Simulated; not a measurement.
# ¹⁹⁷Au nuclear quadrupole resonance in MgAu4Se4Cl4O12

Cell: a computed structure from the Materials Project (it need not be an observed phase), taken as it stands.

```xyz
25
Lattice="4.9137 0.0000 0.0000 -0.0659 10.2423 0.0000 -0.7097 -2.2368 10.9758" Properties=species:S:1:pos:R:3 pbc="T T T"
Mg    1.6664    5.6904    9.2125
Se    1.0122    0.8741    3.0614
Se    3.4077    0.4852    9.8998
Se    0.6382    6.9640    1.1219
Se    3.8711    7.2310    7.7343
Au    4.7332    3.8127    1.9304
Au   -0.0312    9.9819    0.0675
Au    3.9225    3.9619    9.0391
Au    4.4410   -0.8329    5.4837
Cl    2.2078    4.0108    7.5016
Cl    1.2879    4.5753    3.5310
Cl    3.1609    7.5843    4.7261
Cl    0.7514    1.0068    6.1361
O     1.4025    0.1478    1.5211
O     0.5527    4.5736   10.4423
O     4.5895    1.9491    2.7151
O     4.3001    8.1470    0.8463
O     4.4102    5.6636    1.1337
O    -0.2055   -0.6944   10.3261
O     3.4411    3.1321    0.5050
O     0.5588    6.9453    8.1639
O    -0.0262   -0.4538    3.5567
O    -0.3780    1.6591    9.5327
O     3.0411    7.2614    9.3714
O     3.9438   -1.2849    7.4159
```

Atoms are numbered from 1 in the order listed; like atoms form one site, named after its first atom.

Computed with an electronic-structure code: DFT, PBE, plane waves and PAW, scalar-relativistic, 420 eV cutoff, Γ-centred 6×3×3 k-points, Fermi–Dirac smearing 0.05 eV.

¹⁹⁷Au: I = 3/2, Q = 547.0 mb (year-2017 value). Static lattice, zero field.

(1) Predict the zero-field ¹⁹⁷Au lines of each site.

Answers

(1) For I = 3/2 there is one line, ν = (|C_Q|/2)(1 + η²/3)^½.

```json
{"site": "Au6", "atoms": "6", "V_zz (10²¹ V/m²)": "13.09", "C_Q (MHz)": "173", "η": "0.36", "line frequencies (MHz)": "88.5"}
{"site": "Au7", "atoms": "7", "V_zz (10²¹ V/m²)": "5.75", "C_Q (MHz)": "76.1", "η": "0.41", "line frequencies (MHz)": "39.1"}
{"site": "Au8", "atoms": "8", "V_zz (10²¹ V/m²)": "23.7", "C_Q (MHz)": "313", "η": "0.32", "line frequencies (MHz)": "159.1"}
{"site": "Au9", "atoms": "9", "V_zz (10²¹ V/m²)": "11.82", "C_Q (MHz)": "156", "η": "0.67", "line frequencies (MHz)": "83.9"}
```

At Au8 V_zz stands upright on the plane through its three neighbours (within 9°).

The largest force is 0.3 eV/Å, so the atoms aren't at the calculated equilibrium and relaxing them would move these values. Spin–orbit coupling is left out, which by the program's warning shifts gradients at and beside heavy atoms such as Au by some per cent, and by up to a factor of two.

Hardware: 2 threads of Intel Xeon Processor @ 2.50GHz (Skylake/Cascade Lake) (x86_64; 62 cores open to the job, memory cap 5.0 GiB, no GPU), a shared host with a load of 0.8 a core. Wall time 7 min, CPU time 13 min, peak memory 2.2 GiB.
